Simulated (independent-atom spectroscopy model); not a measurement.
Angle-resolved photoemission from 0.82 nm ZrN on Si

Model calculation of the angle-resolved photoelectron peak ratio of a uniform film on a substrate, with effective attenuation lengths from TPP-2M inelastic mean free paths (nominal band gaps) corrected for elastic scattering by the single-scattering albedo, Dirac-Hartree-Slater cross sections, magic-angle geometry in the dipole approximation. Angles are from the surface normal. Film ZrN (6.32 g/cm³) on Si (2.33 g/cm³), photon energy 9251.7 eV, peaks Zr 2s (film) and Si 1s (substrate).

Attenuation lengths: 8.11 nm for the film peak in the film, 8.85 nm for the substrate peak in the film and 12.1 nm in the substrate.

The ratio is R = R∞·[1 − exp(−d/(L_f cos θ))]/exp(−d/(L_s cos θ)), with L_f and L_s the first two lengths and R∞ = 1.210 the ratio of the bulk signals, which holds the third.

```
emission angle (°)  film/substrate ratio
                 0                 0.128
                10                 0.130
                20                 0.136
                30                 0.148
                40                 0.169
                45                 0.184
                50                 0.204
                55                 0.230
```
